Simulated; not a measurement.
With PBEsol in a plane-wave PAW code, PtW in the rock salt structure (Fm-3m) relaxes to a = 5.202 Å. Pt has 6 nearest neighbours from 2.60 Å (octahedral). Against the elements it lies at 0.92 eV/atom, with no fitted shifts.

Electronic character: metallic (no gap). Gap from PBEsol with spin–orbit coupling: none (metallic).

The bulk modulus is 243 GPa. The relaxed-ion elastic constants in GPa are C11 = 337, C12 = 196, C44 = 3.7. The highest mode at Γ lies at 97 cm⁻¹.

The start of the workflow was typed in or built on a structure type; neither database checked (COD, Materials Project) lists it. Whether it is the stable phase at ambient conditions was not checked. The cell was relaxed with PBEsol under the symmetry of its start; of distortions, only those at the zone centre were tested. No spin polarisation was allowed. Its formation energy is positive at this level, so the cell may be metastable or incomplete. As this level gives no gap, shear constants depend on the k-mesh and smearing (Fermi–Dirac, 0.1 eV here). As this level gives no gap, phonon frequencies hold no LO–TO term and depend on the k-mesh and smearing (Fermi–Dirac, 0.1 eV here). The references are the lowest solids computed at this level, not always the standard phases. Scalar-relativistic: spin–orbit coupling is off unless named, which matters more the heavier the elements.

Potentials: the earlier of the program's two PAW sets. The files were generated under PBE; for other functionals the program regenerates the frozen cores, and for LDA and PBEsol the local potential too.
